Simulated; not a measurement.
**rocksalt-structured PaSb**

Computed with an electronic-structure code (plane waves, PAW, 420 eV cutoff): PBEsol, scalar-relativistic, collinear spin, Γ-centred 8×8×8 mesh, 0.05 eV Gaussian smearing. The datasets are the program's generated set soft_2.

```yaml
crystal:
  lattice:
    - [0.00000, 3.04474, 3.04474]
    - [3.04474, 0.00000, 3.04474]
    - [3.04474, 3.04474, 0.00000]
  atoms:
    - { symbol: Pa, position: [0.50000, 0.50000, 0.50000] }
    - { symbol: Sb, position: [0.00000, 0.00000, 0.00000] }
```

The cell was built from a prototype; rock salt is the usual structure of such lanthanide and actinide compounds.

Magnetic state: non-magnetic, site spin moments none.

Cell and atoms are those of this level's equilibrium.

Path: Γ–X–U | K–Γ–L–W–X, with Γ = (0.000, 0.000, 0.000), X = (0.500, 0.000, 0.500), U = (0.625, 0.250, 0.625), K = (0.375, 0.375, 0.750), L = (0.500, 0.500, 0.500), W = (0.500, 0.250, 0.750) in reciprocal vectors of the calculation's cell.

Bands as a text map, energy in eV from the Fermi level (dashes), each leg drawn with the same width, + spin up, o spin down, # both:
```
  2.79 |                     #   #  # ####  ### #   ##  
  2.57 |        #        # #      ## #    ##     #    # 
  2.36 |      ##                            ##    #    #
  2.14 |     #            #         #              ###  
  1.93 |    # #####     #   #                         ##
  1.71 |   # #   # #####   #       #                    
  1.50 |  # #     #                                  #  
  1.29 | # #       #        ##    #                 #   
  1.07 |# #         ####     #####                ##    
  0.86 |###   ##########################################
  0.64 |  ####       ########     ##################    
  0.43 | #################   #   #         #############
  0.21 | ##          ########## ###########      ###    
  0.00 |#----------------##-#####-----###########-------
 -0.21 | #                 #  #  #  ##          #       
 -0.43 |                #   ##    ##             #      
 -0.64 |  #           ##                          #     
 -0.86 |             #                             #    
 -1.07 |   #       ##                               #   
 -1.29 |    #    ##                                  #  
 -1.50 |###  #####           ####                     ##
 -1.71 |   ####   ##             #                   #  
 -1.93 | #     ###  #       ##   ##                  ###
 -2.14 |       ####  ###   # #                     #####
 -2.36 |           ######## #      #         #######    
 -2.57 |      #                   #        ##      #    
 -2.79 |  #         #    ###        #     ##      #     
 -3.00 |             #      #        #####              
        Γ      X      UK       Γ       L       W       X
```

Task: By these bands, is it a metal or an insulator, and if it has a gap, where are the band edges on this path?

Result: A metal: bands cross the Fermi level.

No spin–orbit coupling, a notable omission for heavy elements. The starting moments died out; a magnetic state reached from other starts isn't excluded.

Time and hardware: a run of the calculation behind this (2 atoms in its input, 2 SCF iterations) took 7 s of wall time on 4 threads of Arm Neoverse V2, with a peak memory of 0.51 GiB. The command was `dft run input.yaml --threads 4 --pin off --max-ram 4096MiB --backend cpu --events-out ev --progress --plain --runs-dir out`. The host was shared, and the program was a development build.
